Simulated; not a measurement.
Li (dhcp (α-La type), P6_3/mmc) at seven volumes, PBE in a plane-wave PAW code, shape and atoms relaxed at each. One row is withheld.

```tsv
V (Å³/atom)	P (GPa)
18.395	1.53
19.002	0.95
19.608	0.44
20.215	0.00
20.821	-0.39
21.427	?
22.034	-1.03
```

Question: Fit the shown pressures and predict the withheld one.

Answer: P = (3/2)B₀(x^(7/2) − x^(5/2))[1 + (3/4)(B′ − 4)(x − 1)] with x = (V₀/V)^(2/3). Least squares on the six rows gives V₀ = 20.212 Å³/atom, B₀ = 13.8 GPa, B′ = 3.42. At V = 21.427, x = 0.9618 and P = -0.73 GPa. The run itself gave -0.73 GPa.

A made-up cell: these elements were put on the sites of a structure type; the Crystallography Open Database files this formula in space group No. 194, but the cells were not matched. It is not the phase usual at ambient conditions (space group No. 229). Symmetry was held in the PBE relaxation; of distortions, only those at the zone centre were tested.

Potentials: the later of the program's two PAW sets.
